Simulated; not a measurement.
Input and command of a calculation (plane waves; scalar-relativistic PAW potentials unless the input names others):

```yaml
crystal:
  lattice:
    - [1.9970665088, 1.1530068865, 7.8243313963]
    - [-1.9970665088, 1.1530068865, 7.8243313963]
    - [0.0, -2.3060137729, 7.8243313963]
  atoms:
    - { symbol: Rb, position: [0.4160622619, 0.4160622619, 0.4160622619] }
    - { symbol: Rb, position: [0.5839377381, 0.5839377381, 0.5839377381] }
    - { symbol: O, position: [0.0, 0.0, 0.0], spin: 1.4 }
    - { symbol: O, position: [0.1820457311, 0.1820457311, 0.1820457311], spin: 1.4 }
    - { symbol: O, position: [0.8179542689, 0.8179542689, 0.8179542689], spin: 1.4 }
basis:
  ecutwfc: 420
kpoints:
  mp_grid: { grid: [12, 12, 12] }
hamiltonian:
  xc: pbe
  dispersion: d4
scf:
  occupations: { method: gaussian, width: 0.1 }
output:
  forces: true
  eigenvalues: true
  stress: true
magnetization:
  spin_polarized: true
```

```bash
dft run input.yaml --threads 1 --pin off --max-ram 2560MiB --backend cpu --events-out ev --progress --plain --runs-dir out
```

Abridged log:
```
Pseudopotentials: kind: paw
Pseudopotential: Rb, paw, valence charge 9, recommended cutoff 420 eV (normal)
Pseudopotential: O, paw, valence charge 6, recommended cutoff 420 eV (normal)
Functional definition: PBE
Crystal: 5 atoms, lattice volume = 108.099 Å³
Basis set: ecut = 420 eV, 2103 PW (Γ), FFT grids on a1−a3, a2−a3, a3, exchange–correlation on 54×54×120 points (8 copies of the dense FFT grid, shifted against one another)
Bands: 26, of which v1, the nominal top of the filled ones, is band 18 counted from 1 (17 counted from 0)
Symmetry: 12 space group operations
Space group: R-3m (ITA 166), of the structure as read, at distance tolerance 4.8e-5 Å
Magnetic group: BNS 166.97 (UNI 1327), of the structure as read, at distance tolerance 4.8e-5 Å
k-points: 189 of 1728
Initial density: superposition of atomic densities (chi_scale 0.1, normalization cell, long waves kept (reshape's long-wave potential 0.35 eV rms))
Starting moments: Σ|m| = 4.2 μB on 3 of 5 sites
Initial wavefunctions: pseudopotential atomic-orbital guess
Functional: x = pbe(κ = 0.804, μ = 0.21951497), c = pbe(β = 0.06672455)
SCF iter   1: F=—  HF=-8236.489501 eV  |F-HF|=—  |Δ(HF+E_count)|=         —  Δρ=7.95e-2 (↑7.95e-2 ↓6.72e-2) dr2=3.69e1  dr2_m=1.37e0  M=2.030 μB ∫|m|=2.451 μB  β_m=0.30  ethr=3.10e-3  ⟨swp⟩=8.8  Hψ=52765  notcnv=0
spin=Collinear: Kerker preconditioning applied to the charge; magnetization (m = ρ↑ − ρ↓) channel mixes plain (no charge-response kernel on spin).
SCF iter   2: F=—  HF=-8232.070185 eV  |F-HF|=—  |Δ(HF+E_count)|=    4.42e0  Δρ=2.91e-2 (↑2.79e-2 ↓2.91e-2) dr2=5.61e0  dr2_m=1.65e-1  M=3.527 μB ∫|m|=3.633 μB  β_m=0.30  ethr=3.10e-3  ⟨swp⟩=3.0  Hψ=22789  notcnv=0  defer=937
spin-set hold released at iteration 2 (site moments show no strong build): the magnetisation degrees of freedom join the quasi-Newton model from the next iteration; the mixer history was kept
SCF iter   3: F=—  HF=-8231.186801 eV  |F-HF|=—  |Δ(HF+E_count)|=   8.83e-1  Δρ=2.06e-2 (↑1.70e-2 ↓2.06e-2) dr2=2.98e0  dr2_m=1.96e-1  M=3.747 μB ∫|m|=3.822 μB  β_m=0.21  ethr=3.10e-3  ⟨swp⟩=2.6  Hψ=20729  notcnv=0  defer=908
SCF iter   4: F=—  HF=-8230.848048 eV  |F-HF|=—  |Δ(HF+E_count)|=   3.39e-1  Δρ=1.85e-2 (↑1.85e-2 ↓1.82e-2) dr2=9.62e-1  dr2_m=1.43e-1  M=4.000 μB ∫|m|=4.053 μB  β_m=0.36  ethr=3.10e-3  ⟨swp⟩=3.1  Hψ=15425  notcnv=0  defer=908
SCF iter   5: F=—  HF=-8230.759424 eV  |F-HF|=—  |Δ(HF+E_count)|=   8.86e-2  Δρ=3.70e-2 (↑6.50e-3 ↓3.70e-2) dr2=5.23e0  dr2_m=2.73e-1  M=3.857 μB ∫|m|=3.935 μB  β_m=0.18  ethr=2.67e-3  ⟨swp⟩=2.5  Hψ=18833  notcnv=0  defer=908  recentre
SCF iter   6: F=—  HF=-8230.684945 eV  |F-HF|=—  |Δ(HF+E_count)|=   7.45e-2  Δρ=1.05e-2 (↑1.05e-2 ↓1.01e-2) dr2=4.19e-1  dr2_m=5.60e-2  M=4.000 μB ∫|m|=4.058 μB  β_m=0.31  ethr=2.67e-3  ⟨swp⟩=2.0  Hψ=11660  notcnv=0  defer=924
SCF iter   7: F=—  HF=-8230.613063 eV  |F-HF|=—  |Δ(HF+E_count)|=   7.19e-2  Δρ=1.91e-2 (↑3.51e-3 ↓1.91e-2) dr2=5.05e-1  dr2_m=1.14e-1  M=4.000 μB ∫|m|=4.076 μB  β_m=0.45  ethr=1.16e-3  ⟨swp⟩=3.0  Hψ=20468  notcnv=0  defer=929
SCF iter   8: F=—  HF=-8230.633522 eV  |F-HF|=—  |Δ(HF+E_count)|=   2.05e-2  Δρ=1.95e-2 (↑1.80e-3 ↓1.95e-2) dr2=7.45e-1  dr2_m=1.07e-1  M=4.000 μB ∫|m|=4.074 μB  β_m=0.59  ethr=1.16e-3  ⟨swp⟩=1.4  Hψ=9635  notcnv=0  defer=928
   ...
SCF iter  13: F=—  HF=-8230.609671 eV  |F-HF|=—  |Δ(HF+E_count)|=   3.91e-5  Δρ=9.59e-5 (↑5.23e-5 ↓9.59e-5) dr2=2.93e-5  dr2_m=1.65e-6  M=4.000 μB ∫|m|=4.066 μB  β_m=0.93  ethr=1.77e-7  ⟨swp⟩=2.2  Hψ=12809  notcnv=0  defer=900
SCF iter  14: F=—  HF=-8230.609678 eV  |F-HF|=—  |Δ(HF+E_count)|=   7.02e-6  Δρ=1.23e-4 (↑3.35e-5 ↓1.23e-4) dr2=4.49e-5  dr2_m=3.14e-6  M=4.000 μB ∫|m|=4.066 μB  β_m=0.83  ethr=8.15e-8  ⟨swp⟩=2.0  Hψ=14281  notcnv=0  defer=900
SCF iter  15: F=—  HF=-8230.609677 eV  |F-HF|=—  |Δ(HF+E_count)|=   8.11e-7  Δρ=1.77e-5 (↑1.18e-5 ↓1.77e-5) dr2=1.10e-6  dr2_m=8.88e-8  M=4.000 μB ∫|m|=4.066 μB  β_m=0.92  ethr=8.15e-8  ⟨swp⟩=1.0  Hψ=8935  notcnv=0  defer=900
SCF iter  16: F=—  HF=-8230.609677 eV  |F-HF|=—  |Δ(HF+E_count)|=   3.62e-7  Δρ=1.89e-5 (↑4.92e-6 ↓1.89e-5) dr2=1.13e-6  dr2_m=7.19e-8  M=4.000 μB ∫|m|=4.066 μB  β_m=0.92  ethr=3.05e-9  ⟨swp⟩=1.7  Hψ=10813  notcnv=0  defer=900
SCF iter  17: F=-8230.609677 eV  HF=-8230.609677 eV  |F-HF|=1.72e-8  |Δ(HF+E_count)|=   1.76e-8  Δρ=3.01e-6 (↑2.58e-6 ↓3.01e-6) dr2=4.22e-8  dr2_m=2.09e-9  M=4.000 μB ∫|m|=4.066 μB  β_m=0.90  ethr=2.78e-10  ⟨swp⟩=11.6  Hψ=50708  notcnv=0
SCF iter  18: F=-8230.609677 eV  HF=-8230.609677 eV  |F-HF|=2.04e-8  |Δ(HF+E_count)|=   1.01e-8  Δρ=2.72e-6 (↑6.70e-7 ↓2.72e-6) dr2=2.54e-8  dr2_m=1.56e-9  M=4.000 μB ∫|m|=4.066 μB  β_m=1.00  ethr=1.17e-10  ⟨swp⟩=1.7  Hψ=27067  notcnv=0
Mixer restart at iter 18: flushing history
SCF iter  19: F=-8230.609667 eV  HF=-8230.609678 eV  |F-HF|=1.04e-5  |Δ(HF+E_count)|=   4.58e-7  Δρ=6.32e-5 (↑4.69e-6 ↓6.32e-5) dr2=1.15e-5  dr2_m=8.73e-7  M=4.000 μB ∫|m|=4.066 μB  β_m=1.00  ethr=7.06e-11  ⟨swp⟩=2.1  Hψ=15264  notcnv=0  κ⁻¹=1.0e0(r=1)
SCF iter  20: F=-8230.609677 eV  HF=-8230.609677 eV  |F-HF|=1.34e-9  |Δ(HF+E_count)|=   4.57e-7  Δρ=7.70e-7 (↑4.07e-7 ↓7.70e-7) dr2=1.68e-9  dr2_m=1.51e-10  M=4.000 μB ∫|m|=4.066 μB  ethr=7.06e-11  ⟨swp⟩=2.1  Hψ=31395  notcnv=0
SCF 1 converged in 20 iterations: F = -8230.609677 eV  dr2 = 1.68e-9
SCF converged after 20 iterations
an eigenvalue changed by more than its tolerance at an iteration that met the thresholds in force, so the SCF went on 2 times, its first undamped step at iteration 18: the last check found none over its tolerance
Magnetization: 4.0000 μB (20.0000 up, 16.0000 down)
Absolute magnetization: 4.0656 μB (∫|ρ↑−ρ↓|, with the PAW one-centre terms)
Spin contamination: 0.0250 ħ² per cell (⟨S²⟩ above its minimum at these occupations)
Per-site moments (μB) at R_I (Å): [(0.01553052, 1.15995946), (0.01553052, 1.15995946), (1.10535674, 1.24358031), (1.36624763, 0.99676273), (1.36624763, 0.99676273)]
Free energy (F): -8230.609677 eV
Harris-Foulkes:  -8230.609677 eV  (|F-HF|=1.34e-9)
Internal energy: -8230.588928 eV  (E = F + TS)
E sigma→0 (E₀):  -8230.599303 eV
Entropy (-TS):   -0.020749 eV (-4.150 meV/atom)
Fermi energy:    2.858943 eV
  E_disp       = -0.425141  (pairwise vdW)
--- Forces (eV/Å), atoms counted from 1 ---
  atom   1  Rb     0.00000000     0.00000000     0.00543991
  atom   2  Rb     0.00000000     0.00000000    -0.00543991
  atom   3  O      0.00000000     0.00000000     0.00000000
  atom   4  O      0.00000000     0.00000000     0.00318930
  atom   5  O      0.00000000     0.00000000    -0.00318930
--- Stress (GPa, compression-positive) ---
       -0.594519       0.000000       0.000000
        0.000000      -0.594519       0.000000
        0.000000       0.000000      -0.554545
  P = ⅓ Tr σ = -0.5812 GPa (-5.812 kbar)
```

Apart from outputs, empty bands and the relaxation, which only the reference makes, the input differs from a reference run on usual settings in hamiltonian.dispersion: not typed → "d4". The reference, at the same geometry, ended its own course with pressure 0.02 GPa, largest force 0.001 eV/Å, no gap on the mesh. This run converged in 20 SCF iterations with an energy at zero smearing 85.03 meV/atom below the reference's (the Hamiltonian itself differs), pressure -0.58 GPa, largest force 0.005 eV/Å, no gap on the mesh.

The run took 74 s on 1 thread of AMD EPYC 7B13 (Zen 3) (shared host), peak memory 0.91 GiB.